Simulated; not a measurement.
B$_{2}$Ir:
```
CELL_PARAMETERS angstrom
      3.09841     0.00000     0.00000
     -1.54920     2.68330     0.00000
      0.00000     0.00000     3.18187
ATOMIC_POSITIONS crystal
  Ir 0.00000 0.00000 0.00000
  B  0.33333 0.66667 0.50000
  B  0.66667 0.33333 0.50000
```

Relaxed with PBEsol. Special points in fractions of this cell's reciprocal vectors: Γ (0.000, 0.000, 0.000); M (0.500, 0.000, 0.000); K (0.333, 0.333, 0.000); A (0.000, 0.000, 0.500); L (0.500, 0.000, 0.500); H (0.333, 0.333, 0.500).

Q: List the band energies nearest the Fermi level at these points for PBEsol (plane waves, PAW).

A: In eV from the Fermi level; about four levels below and three above (degenerate sets whole), none deeper than 8.9 eV; … stands for higher levels left out; points with the same levels are listed once.

```
k                          below                above
-  -----------------------------  -------------------
Γ  -5.80 -5.80 -3.51 -2.26 -2.26  1.65 1.65 3.74 3.74
M        -4.74 -2.82 -1.23 -0.36       1.94 5.22 5.74
K  -5.21 -5.21 -2.15 -2.15 -1.88       5.54 5.54 8.38
A  -3.80 -3.80 -1.98 -1.98 -1.80          4.46 7.60 …
L        -7.38 -4.99 -1.10 -0.98       1.90 2.12 2.48
H        -7.06 -6.00 -6.00 -1.15       1.47 1.68 1.68
```

Space group P6/mmm. The cell is a constructed one: a structure type filled with these elements; neither database checked (COD, Materials Project) lists it. Its standing as an ambient phase is unchecked. Symmetry was held in the PBEsol relaxation. At this level the phase is dynamically unstable (imaginary phonons). No spin polarisation was allowed. Spin–orbit coupling is left out wherever it is not named.

Potentials: the earlier of the program's two PAW sets. The files were generated under PBE; for other functionals the program regenerates the frozen cores, and for LDA and PBEsol the local potential too.
